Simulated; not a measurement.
AcAgSi in the BaPtSb-type structure

Level of theory: DFT, PBEsol, scalar-relativistic, no spin polarisation; plane waves to 600 eV with PAW datasets, 8×8×8 k-mesh, Gaussian smearing of 0.05 eV; PAW files: the program's generated set soft_2.

```cif
data_structure
_symmetry_space_group_name_H-M 'P-6m2'
_symmetry_Int_Tables_number 187
_cell_length_a 4.4224
_cell_length_b 4.4224
_cell_length_c 4.3835
_cell_angle_alpha 90.000
_cell_angle_beta 90.000
_cell_angle_gamma 120.000
_cell_volume 74.25
loop_
_atom_site_label
_atom_site_type_symbol
_atom_site_symmetry_multiplicity
_atom_site_Wyckoff_symbol
_atom_site_fract_x
_atom_site_fract_y
_atom_site_fract_z
_atom_site_occupancy
Ac1 Ac 1 a 0.00000 0.00000 0.00000 1
Ag1 Ag 1 f 0.66667 0.33333 0.50000 1
Si1 Si 1 d 0.33333 0.66667 0.50000 1
```

The start was a prototype's sites filled with these elements, not a measured cell.

The cell above was scaled in volume, and shape and atoms were relaxed at each volume within its symmetry. Energies are counted from the cell above.

```csv
V (Å³/atom),ΔE (meV/atom),P (GPa)
23.76,9.4,3.3
24.25,?,?
24.75,0.0,-0.1
25.24,2.7,-1.5
25.74,9.5,-2.8
```

Q: Fill in the withheld row.

A: ΔE (meV/atom): 2.1, P (GPa): 1.5.

Q: What do the points give for the equilibrium volume, the bulk modulus and its pressure derivative (third-order Birch–Murnaghan)?

A: V0 = 24.71 Å³/atom, B0 = 77 GPa, B0′ = 4.6.

B0·V0 = 76.9 GPa × 24.71 Å³ = 11.86 eV/atom sets the scale: near the minimum ΔE ≈ ½ B0 V0 x², with x = V/V0 − 1, and a pressure of 0.8 GPa squeezes the volume by about 1 %. At the ends of the curve: x = −3.8 % predicts 8.8 meV/atom and the run gives 9.4; x = +4.2 % predicts 10.3 meV/atom and the run gives 9.5. The curve is steeper than the parabola on the compressed side and flatter on the expanded side: the bulk modulus rises with pressure.

For elements this heavy, spin–orbit coupling would shift levels and gaps; it isn't included here. The run is a metal.

Wall time of the runs with 3 atoms in the input, where recorded: PBEsol fixed-volume relaxation (4 runs), 19 to 21 s each; PBEsol single point, 38 s. They ran on 4 threads (processor not recorded). Launch command: `dft run input.yaml --threads 4 --pin off --max-ram 4096MiB --backend cpu --events-out ev --progress --plain --runs-dir out`. Each time covers all that its run computed. The program was a development build.
